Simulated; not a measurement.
W₃N (A15 (Cr3Si type), Pm-3n), PBEsol (plane waves, PAW), all energies at zero smearing, with the estimated change up to a 700 eV cutoff added, with one set of potentials and settings (totals compare only within such a set). Cell of 8 atoms (6 W, 2 N): -62292.671 eV.

| element | reference phase | E (eV/atom) |
|---|---|---|
| W | Im-3m, 1 atoms in the cell | -10257.5790 |
| N | Pa-3, 8 atoms in the cell | -378.4910 |

Formation energy per atom, worked out: (-62292.671 − 6×(-10257.5790) − 2×(-378.4910))/8 = 1.223 eV/atom (118 kJ per mol of atoms), at 0 K, without zero-point energy or fitted corrections.

The start of the workflow was typed in or built on a structure type; neither database checked (COD, Materials Project) lists it. Whether it is the stable phase at ambient conditions was not checked. Symmetry was held in the PBEsol relaxation. At this level the phase is dynamically unstable (imaginary phonons). The workflow began spin-polarised and lost its moments. Its formation energy is positive at this level, so the cell may be metastable or incomplete. The references are the lowest solids computed at this level, not always the standard phases (solids in place of the gases). Spin–orbit coupling is left out wherever it is not named.

Potentials: the earlier of the program's two PAW sets. The files were generated under PBE; for other functionals the program regenerates the frozen cores, and for LDA and PBEsol the local potential too.
